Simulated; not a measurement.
AlB2 (space group P6/mmm)

```cif
data_AlB2
_chemical_formula_sum 'Al1 B2'
_space_group_name_H-M_alt 'P6/mmm'
_space_group_IT_number 191
_space_group_name_Hall '-P 6 2'
_cell_length_a 2.99783
_cell_length_b 2.99783
_cell_length_c 3.26357
_cell_angle_alpha 90.000
_cell_angle_beta 90.000
_cell_angle_gamma 120.000
loop_
_atom_site_label
_atom_site_type_symbol
_atom_site_symmetry_multiplicity
_atom_site_Wyckoff_symbol
_atom_site_fract_x
_atom_site_fract_y
_atom_site_fract_z
_atom_site_occupancy
Al1 Al 1 a 0.00000 0.00000 0.00000 1
B1 B 2 d 0.33333 0.66667 0.50000 1
```

Two coordinates are scanned: the volume, and the ratio of the stretch along z (the conventional c axis) to the stretch across it. Atoms keep their fractional coordinates.

Method: PBEsol (plane waves to 420 eV, PAW, scalar-relativistic). k mesh 18×18×14 (Γ-centred), Fermi-Dirac smearing 0.05 eV. Stress and pressure are positive under compression. With partly filled bands, the response to shear is sensitive to the k mesh, so small differences along c/a are uncertain. AlB2 was relaxed with its symmetry unable to fall. The PAW data are the program's earlier set.

```
σzz (GPa)             V/V₀ = 0.920  V/V₀ = 0.947  V/V₀ = 0.973  V/V₀ = 1.000  V/V₀ = 1.027  V/V₀ = 1.053  V/V₀ = 1.080
--------------------  ------------  ------------  ------------  ------------  ------------  ------------  ------------
(c/a)/(c/a)₀ = 0.920          44.6          37.9          32.0          26.7          22.0          17.9          14.1
(c/a)/(c/a)₀ = 0.947          33.1          27.0          21.5          16.7          12.5           8.7           5.4
(c/a)/(c/a)₀ = 0.973             ?          16.9          12.0           7.7           3.9           0.6          -2.3
(c/a)/(c/a)₀ = 1.000             ?             ?           3.9           0.0          -3.4          -6.3          -9.0
(c/a)/(c/a)₀ = 1.027           6.0           1.2          -2.9          -6.4          -9.4         -12.0         -14.2
(c/a)/(c/a)₀ = 1.053          -1.1          -5.3          -9.0         -12.1         -14.8         -17.1         -19.0
(c/a)/(c/a)₀ = 1.080          -8.0         -11.6         -14.6         -17.2         -19.5         -21.5         -23.2
```

**Question.** Complete the blanks.

**Answer.** 
- (c/a)/(c/a)₀ = 0.973, V/V₀ = 0.920: 22.5
- (c/a)/(c/a)₀ = 1.000, V/V₀ = 0.920: 13.4
- (c/a)/(c/a)₀ = 1.000, V/V₀ = 0.947: 8.3

(Under strain, the slope of the energy per volume gives the stress and its curvature an elastic modulus.)
